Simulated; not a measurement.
Level of theory: DFT PBE, scalar-relativistic, plane waves, PAW. Settings: cutoff 420 eV, Γ-centred meshes spaced at most about 0.3 Å⁻¹, and about 0.25 Å⁻¹ or finer for metals (2π included), Gaussian smearing. Spin is collinear.

All energies are static (0 K, no zero-point motion).

Compare these two cells of EuGaP₂, each relaxed at this level.

A. (parallel moments up to 6.8 μB)

Space group P4/mmm (No. 123). a = 4.317 Å, b = 4.317 Å, c = 8.192 Å, α = 90.00°, β = 90.00°, γ = 90.00°
```json
{"atom": "Eu", "site": "1d", "symmetry": "4/mmm", "x": "0.5000", "y": "0.5000", "z": "0.5000"}
{"atom": "Ga", "site": "1b", "symmetry": "4/mmm", "x": "0.0000", "y": "0.0000", "z": "0.5000"}
{"atom": "P", "site": "2g", "symmetry": "4mm", "x": "0.0000", "y": "0.0000", "z": "0.2406"}
```

B. (parallel moments up to 6.6 μB)

Space group P4/mmm (No. 123). a = 3.706 Å, b = 3.706 Å, c = 5.780 Å, α = 90.00°, β = 90.00°, γ = 90.00°
```json
{"atom": "Eu", "site": "1a", "symmetry": "4/mmm", "x": "0.0000", "y": "0.0000", "z": "0.0000"}
{"atom": "Ga", "site": "1b", "symmetry": "4/mmm", "x": "0.0000", "y": "0.0000", "z": "0.5000"}
{"atom": "P", "site": "2h", "symmetry": "4mm", "x": "0.5000", "y": "0.5000", "z": "0.3029"}
```

Question: Which form is favoured at zero pressure, and by what margin per atom?

Answer: B is lower, by 0.70 eV/atom. A has space group P4/mmm (No. 123), 38.2 Å³/atom and no gap on its mesh; B has space group P4/mmm (No. 123), 19.8 Å³/atom and no gap. Counting P atoms around Eu and Ga (those within 1.25 times the shortest such distance or 1.15 times the sum of covalent radii, 1.27 where that leaves under three; the shortest distance is added where it exceeds 1.18 times the sum of covalent radii), A has Eu 8 from 3.7 Å, Ga 2 and B has Eu 8, Ga 8 from 2.9 Å. B holds P–P pairs (shortest 2.28 Å); in A the shortest P–P distance is 3.94 Å. In A, around Eu lie 4 Ga at 3.05 Å and 8 P at 3.72 Å; around Ga lie 2 P at 2.13 Å and 4 Eu at 3.05 Å; around P lies 1 Ga at 2.13 Å. In B, Eu is surrounded by 2 Ga at 2.89 Å, 8 P at 3.15 Å and 4 Eu at 3.71 Å; Ga has 8 P at 2.86 Å and 2 Eu at 2.89 Å; P is surrounded by 1 P at 2.28 Å, 4 Ga at 2.86 Å and 4 Eu at 3.15 Å. Both come from invented guesses.

Weakly bound directions are ill-defined at this level, which has no dispersion term (P4/mmm at 38.2 Å³/atom), and this can change margins and order among such cells. The 4f shell of Eu is treated without a Hubbard U, which places its levels poorly. The magnetic state reached may not be the lowest. Cells relaxed within their symmetry can be saddle points. Some types were kept out of the candidates beforehand, so the set may lack a known form.
